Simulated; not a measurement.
K2GeI6: settings compared

input.yaml:

```yaml
crystal:
  lattice:
    - [0.0, 5.588153, 5.588153]
    - [5.588153, 0.0, 5.588153]
    - [5.588153, 5.588153, 0.0]
  atoms:
    - { symbol: Ge, position: [0.0, 0.0, 0.0] }
    - { symbol: K, position: [0.25, 0.25, 0.25] }
    - { symbol: K, position: [0.75, 0.75, 0.75] }
    - { symbol: I, position: [0.76, 0.24, 0.24] }
    - { symbol: I, position: [0.24, 0.76, 0.24] }
    - { symbol: I, position: [0.24, 0.76, 0.76] }
    - { symbol: I, position: [0.76, 0.24, 0.76] }
    - { symbol: I, position: [0.24, 0.24, 0.76] }
    - { symbol: I, position: [0.76, 0.76, 0.24] }
  symmetry: { tolerance: 0.0003 }
kpoints:
  mp_grid: { grid: [3, 3, 3], shift: [0, 0, 0] }
magnetization:
  spin_polarized: false
scf:
  occupations: { method: fermi_dirac, width: 0.0246 }
hamiltonian:
  pseudopotentials: { kind: paw }
  xc: r2scan
basis:
  ecutwfc: 500
output:
  forces: true
  stress: true
  eigenvalues: true
```

Launch command:

```bash
dft run input.yaml --threads 1 --pin off --max-ram 2560MiB --backend cpu --events-out ev --progress --plain --runs-dir out
```

Origin of the cell: a known structure type with other elements, at an estimated volume, so it need not be a known compound.

Output of this run (shortened):

```
Pseudopotentials: kind: paw
Pseudopotential: Ge, paw, valence charge 14, recommended cutoff 500 eV (meta_gga), Ge.paw
Pseudopotential: K, paw, valence charge 9, recommended cutoff 500 eV (meta_gga), K.paw
Pseudopotential: I, paw, valence charge 17, recommended cutoff 500 eV (meta_gga), I.paw
Functional definition: r2SCAN
  exchange = r2scan_x(k0 = k0, k1 = k1, a1 = a1)
  correlation = r2scan_c
Crystal: 9 atoms, lattice volume = 349.008 Å³
Basis set: ecut = 500 eV, 8801 PW (Γ), exchange–correlation on 240×240×240 points (64 copies of the dense FFT grid, shifted against one another)
Bands: 81, of which v1, the nominal top of the filled ones, is band 67 counted from 1 (66 counted from 0)
Symmetry: 48 space group operations
[… 11 lines left out …]
Initial density: superposition of atomic densities (neutral atoms: chi_scale 0, normalization atom), corrected by the library's trained network
Functional: x = r2scan, c = r2scan; τ floored in thin density (d = 2e-4 eV/Å³)
SCF iter   1: F=—  HF=-52563.152922 eV  Δρ=3.38e-3  dr2=3.77e-2  dr2_τ=8.05e-3  defer=11
SCF iter   2: F=—  HF=-52563.225828 eV  Δρ=2.09e-3  dr2=6.33e-2  dr2_τ=6.20e-4  defer=29
SCF iter   3: F=—  HF=-52563.213863 eV  Δρ=1.15e-3  dr2=1.86e-2  dr2_τ=1.08e-4  defer=29
SCF iter   4: F=—  HF=-52563.209597 eV  Δρ=1.81e-4  dr2=3.09e-4  dr2_τ=3.17e-6  defer=17
SCF iter   5: F=—  HF=-52563.209599 eV  Δρ=5.99e-5  dr2=2.84e-5  dr2_τ=2.60e-7  defer=17
SCF iter   6: F=—  HF=-52563.209761 eV  Δρ=1.45e-5  dr2=9.21e-7  dr2_τ=3.87e-8  defer=17
SCF iter   7: F=-52563.209762 eV  HF=-52563.209762 eV  Δρ=3.24e-6  dr2=2.22e-8  dr2_τ=1.52e-9
SCF 1 converged in 7 iterations: F = -52563.209762 eV  dr2 = 2.22e-8
SCF converged after 7 iterations
Free energy (F): -52563.209762 eV
Harris-Foulkes:  -52563.209762 eV  (|F-HF|=3.17e-8)
Internal energy: -52563.204197 eV  (E = F + TS)
E sigma→0 (E₀):  -52563.206979 eV
Entropy (-TS):   -0.005565 eV (-0.618 meV/atom)
Fermi energy:    4.656931 eV
--- Per-component energies (eV) ---
  E_band       = -2850.171974
  E_kinetic    = 1753.123552
  E_local      = -17376.296672  (includes V_loc(G=0)·N_el)
  E_nonlocal   = -98.624679
  E_hartree    = 8507.920365
  E_xc         = -1062.771640
  E_vxc        = -1279.341796  (∫ρ·V_xc dr)
  E_paw        = -32641.962998  (= ΣΔE_a)
  E_vpaw       = -2940.436025  (= ΣTr[D̂ρ^β])
  E_aug_tail   = -0.000164  (compensation charges beyond the density's cutoff)
  E_vtau       = 75.571849  (kinetic-family band-sum trace: ∫τ·v_τ [+ j·A + Jᵃ·Aᵃ] dr)
  E_ewald      = -11643.552144
  E_core_change = -1.039818  (= ΣΔE_core)
  E_smearing   = -0.005565  (= −TS)
  Σ components = -52563.209762   (vs F -52563.209762, Δ=0.00e0)
--- Forces (eV/Å), atoms counted from 1 ---
  atom   1  Ge    -0.000000     0.000000    -0.000000
[… 3 lines left out …]
  atom   5  I      0.000000     0.580074     0.000000
  atom   6  I     -0.580074    -0.000000     0.000000
  atom   7  I     -0.000000    -0.580074     0.000000
  atom   8  I      0.000000     0.000000     0.580074
  atom   9  I      0.000000    -0.000000    -0.580074
  max |Σ_I F_I| component: 2.23e-16 eV/Å
--- Stress (GPa, compression-positive) ---
        1.786656      -0.000000      -0.000000
       -0.000000       1.786656      -0.000000
       -0.000000      -0.000000       1.786656
  P = ⅓ Tr σ = 1.7867 GPa (17.867 kbar)
```

The same input was run again with these changes:

1. `accuracy` default → medium; `basis.ecutwfc` 500 → "450 eV"; `scf.mixing.preconditioner` default → kerker_dos
2. `scf.algorithm` default → direct_min; `crystal.symmetry` { tolerance: 0.0003 } → { detect: false }
3. `scf.occupations.method` fermi_dirac → cold; `scf.occupations.width` 0.0246 → 0.001; `scf.eigensolver.kind` default → davidson; `basis.precision` default → f64
4. `scf.max_iter` default → 3

```tsv
run	end	SCF iterations	P (GPa)	max force component (eV/Å)	gap on mesh (eV)	moment (μB)	ΔE(σ→0) (meV/atom)
base	converged	7	1.79	0.580	–	–	0
1	converged	7	1.79	0.580	–	–	1.12
2	converged	7	1.79	0.580	–	–	0.00
3	converged	10	1.79	0.580	–	–	0.22
4	SCF not converged	3	–	–	–	–	–
```

Energies are compared only where functional, datasets, charge and starting cell are the same.

Caveats of the base run: no spin-orbit coupling, though heavy elements are present; the k mesh is coarse if the cell is a metal.

Run 1: the cutoff lies below the datasets' advice.

Time of the base run: 9.1 s on 1 thread of Intel(R) Xeon(R) 6975P-C (Granite Rapids), on a shared host, peak memory 1.6 GiB, from the program's own first density.
